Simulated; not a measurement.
AgF2:
```xyz
12
Lattice="5.1788 0.0000 0.0000 0.0000 5.6210 0.0000 -0.0001 0.0000 5.7904" Properties=species:S:1:pos:R:3 pbc="T T T"
Ag     2.5894     0.0000     2.8952
Ag     2.5894     2.8105     0.0000
Ag     0.0000     2.8105     2.8952
Ag     0.0000     0.0000     0.0000
F      3.5738     1.6909     3.6024
F      1.6049     3.9301     2.1880
F      1.6049     4.5014     5.0832
F      3.5738     1.1196     0.7072
F      0.9844     1.1196     2.1880
F      4.1943     4.5014     3.6024
F      4.1943     3.9301     0.7072
F      0.9844     1.6909     5.0832
```
The run is spin-polarised; directions of the spins, atom by atom: -1 -1 1 1 0 0 0 0 0 0 0 0.

Relaxed with PBEsol. Special points in fractions of this cell's reciprocal vectors: Γ (0.000, 0.000, 0.000); Z (0.000, 0.500, 0.000); D (0.000, 0.500, 0.500); B (0.000, 0.000, 0.500); A (-0.500, 0.000, 0.500); E (-0.500, 0.500, 0.500); C2 (-0.500, 0.500, 0.000); Y2 (-0.500, 0.000, 0.000).

Task: List the band energies nearest the valence-band maximum at these points for PBEsol in a plane-wave PAW code.

Result: In eV from the valence-band maximum; about four levels below and three above (degenerate sets whole), none deeper than 8.9 eV; points with the same levels are listed once.

```
k                       below                above
----  -----------------------  -------------------
Γ ↑   -1.17 -0.81 -0.34 -0.30       1.03 1.04 2.69
Z ↑   -1.09 -1.09 -0.30 -0.30  0.11 0.11 4.72 4.72
D ↑   -1.17 -1.17 -0.31 -0.31  0.10 0.10 5.86 5.86
B ↑   -1.09 -1.09 -0.69 -0.69  1.03 1.03 4.31 4.31
A ↑   -1.27 -1.27 -0.19 -0.19  0.22 0.22 6.02 6.02
E ↑     -1.23 -1.23 0.00 0.00  0.32 0.32 6.87 6.87
C2 ↑  -1.17 -1.17 -0.21 -0.21  0.14 0.14 6.28 6.28
Y2 ↑  -1.17 -1.05 -0.21 -0.10       0.20 0.31 4.87
```

Space group Pbca. The first step of the workflow began from a Materials Project structure, measured or hypothetical; the Crystallography Open Database files this formula in space group No. 61, but the cells were not matched. Whether it is the stable phase at ambient conditions was not checked. The cell was relaxed with PBEsol under the symmetry of its start, as lowered by the spin order; its stability against distortions is not shown here. The final state is antiferromagnetic, not a proven ground state. No Hubbard U is applied. A crystal of weakly bound layers computed without a dispersion correction: the cell and the soft elastic constants depend strongly on that. Point labels and valley counts follow the cell and symmetry of the run, lower than the named group. Spin–orbit coupling is left out wherever it is not named.

Potentials: the earlier of the program's two PAW sets. The files were generated under PBE; for other functionals the program regenerates the frozen cores, and for LDA and PBEsol the local potential too.
